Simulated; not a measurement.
AgI:
Space group F-43m (No. 216); a = b = c = 6.5756 Å, α = β = γ = 90.00°

```json
[
 {"atom": "Ag", "site": "4a", "symmetry": "-43m", "x": "0.0000", "y": "0.0000", "z": "0.0000"},
 {"atom": "I", "site": "4d", "symmetry": "-43m", "x": "0.7500", "y": "0.7500", "z": "0.7500"}
]
```
(The calculation used a cell of 2 atoms; values per cell refer to that cell.)

Relaxed with r²SCAN.

Problem. Give the optical modes at the zone centre with their infrared and Raman activity from DFPT, the unnamed program at the r²SCAN level (PAW).

Solution. Transverse frequencies, without the LO–TO term; a row sums one degenerate level.

| ω (cm⁻¹) | degeneracy | IR ((D/Å)²/amu) | Raman (Å⁴/amu) | activity | symmetry |
|---|---|---|---|---|---|
| 96 | 3 | 1.79 | 64 | IR+Raman | T2 |

Problem. How high does the top mode go among those that the LO–TO term moves?

Solution. 115 cm⁻¹ for q along x.

The r²SCAN relaxation kept the symmetry of its start. No spin polarisation was allowed. Spin–orbit coupling is left out wherever it is not named.

Potentials: the earlier of the program's two PAW sets.
